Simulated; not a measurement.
Here is the system:

NiBi (NiAs type)

```
NiBi
1.0
    4.11486     0.00000     0.00000
   -2.05743     3.56357     0.00000
    0.00000     0.00000     5.24530
Ni Bi
2 2
Direct
  0.00000   0.00000   0.50000
  0.00000   0.00000   0.00000
  0.33333   0.66667   0.25000
  0.66667   0.33333   0.75000
```

The volume is varied about the relaxed value V₀ at fixed cell shape. Symmetry pins the atoms to their sites.

Level of theory: r2SCAN (plane waves to 500 eV, PAW, scalar-relativistic). k mesh 13×13×9 (Γ-centred), Fermi-Dirac smearing 0.05 eV. Energies are smeared free energies. Stress and pressure are positive under compression. With the shape held, the modulus is that of even scaling; a crystal free to change shape is softer. NiBi is run without spin polarisation. NiBi was relaxed with its symmetry unable to fall. Spin-orbit coupling is left out, though Bi is heavy. This structure of NiBi comes from the Materials Project and wasn't matched to a measured cell, so whether it has been observed is unchecked. ΔE is measured from the relaxed starting cell.

The scan covers V/V₀ from 0.840 to 1.160 in 11 points.

Task: What is the fitted pressure derivative B₀′?

Result: 4.9.

Task: What bulk modulus at fixed cell shape B₀ follows from a third-order Birch-Murnaghan fit?

Result: 101 GPa.

(A scan under strain: stresses follow from slopes of the energy per volume, elastic moduli from its curvatures.)
